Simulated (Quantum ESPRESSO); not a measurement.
Field gradients of K$_{2}$NaGaF$_{6}$ from a PBE PAW density (pw.x of a modified build of Quantum ESPRESSO, JTH datasets) with the all-electron reconstruction of Petrilli and co-workers. The input of pw.x:

```
&CONTROL
  calculation = 'scf'
  prefix = 'x'
  pseudo_dir = './pseudo'
  outdir = './out'
  tprnfor = .true.
/
&SYSTEM
  ibrav = 0
  nat = 10
  ntyp = 4
  ecutwfc = 60
  ecutrho = 240
  occupations = 'fixed'
  nbnd = 45
/
&ELECTRONS
  conv_thr = 1e-11
/
ATOMIC_SPECIES
K 39.098 K.GGA_PBE-JTH.UPF
Na 22.990 Na.GGA_PBE-JTH.UPF
Ga 69.723 Ga.GGA_PBE-JTH.UPF
F 18.998 F.GGA_PBE-JTH.UPF
CELL_PARAMETERS angstrom
    0.000000000000     4.160257200000     4.286325600000
    4.160257200000     0.000000000000     4.286325600000
    4.160257200000     4.160257200000     0.000000000000
ATOMIC_POSITIONS crystal
K      0.750000000000     0.750000000000     0.750000000000
K      0.250000000000     0.250000000000     0.250000000000
Na     0.500000000000     0.500000000000     0.500000000000
Ga     0.000000000000    -0.000000000000     0.000000000000
F      0.769551201500     0.230448798500     0.230448798500
F      0.230448798500     0.769551201500     0.769551201500
F      0.230448798500     0.769551201500     0.230448798500
F      0.769551201500     0.230448798500     0.769551201500
F      0.226567288300     0.226567288300     0.773432711700
F      0.773432711700     0.773432711700     0.226567288300
K_POINTS automatic
5 5 5 0 0 0
```
The cell was made here from a computed Materials Project entry: strained by +2 % along the cube axis and by -1 % across it, atoms relaxed (PBE without dispersion, pw.x of Quantum ESPRESSO, symmetry kept). The parent is K2NaGaF6 in Fm-3m; whether this form has been observed was not checked. Stability against distortions was not tested.

Vzz is the sum of three terms, each taken along its main axis: the smooth valence density, the ions (nucleus and frozen core) with the augmentation charges of all other spheres, and the all-electron minus smooth density in the atom's own sphere. The split hangs on the datasets.  Cores are frozen. Against all-electron runs on small test molecules, this scheme's |Vzz| missed by −8 % on Ga, −6 to +4 % (−29 % in KF) on F. Na had no test against all-electron runs.

```tsv
site	smooth valence density	ions and other spheres	own sphere	Vzz (a.u.)
Na (atom 3)	0.045	-0.042	[?]	[?]
Ga (atom 4)	0.020	-0.020	[?]	[?]
F1 (atoms 5, 6, 7, 8)	-0.119	0.281	[?]	[?]
F2 (atoms 9, 10)	-0.095	0.251	[?]	[?]
```

### Question
Some entries are withheld; supply them.

### Answer

- Na (atom 3), own sphere: 0.056
- Na (atom 3), Vzz (a.u.): 0.059
- Ga (atom 4), own sphere: 0.114
- Ga (atom 4), Vzz (a.u.): 0.114
- F1 (atoms 5, 6, 7, 8), own sphere: 0.760
- F1 (atoms 5, 6, 7, 8), Vzz (a.u.): 0.922
- F2 (atoms 9, 10), own sphere: 0.746
- F2 (atoms 9, 10), Vzz (a.u.): 0.902
